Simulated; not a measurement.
Task: Each is relaxed and computed with an electronic-structure code at the r²SCAN level (PAW). Which is the only one with a gap?
A) V5Si3, I4/mcm (V on 16k, V on 4b, Si on 8h, Si on 4a)
B) VH2, fluorite
C) VBr2, nearly CdI2 type
D) VGe3, A15 (Cr3Si type)

Result: C, VBr2, nearly CdI2 type. VBr2: gap 2.20 eV; V5Si3: metal; VGe3: metal; VH2: metal. Spin orders computed, not proven ground states: VBr2, nearly CdI2 type antiferromagnetic; VGe3, A15 (Cr3Si type) ferromagnetic. Standing as an ambient phase not checked: VBr2, nearly CdI2 type; V5Si3, I4/mcm (V on 16k, V on 4b, Si on 8h, Si on 4a); VGe3, A15 (Cr3Si type); VH2, fluorite. Began spin-polarised and lost the moments: VH2, fluorite. Weakly bound layers, chains or molecules computed without a dispersion correction, so cells and soft constants are ill determined: VBr2, nearly CdI2 type. All cells were relaxed under the symmetry of their starts (and spin orders); stability against distortions was not tested throughout. Cells of antiferromagnets are given as chemical subcells. Rows with no word on spin ran without spin polarisation. Scalar-relativistic: spin–orbit coupling is off unless named, which matters more the heavier the elements.

Potentials: the later of the program's two PAW sets.
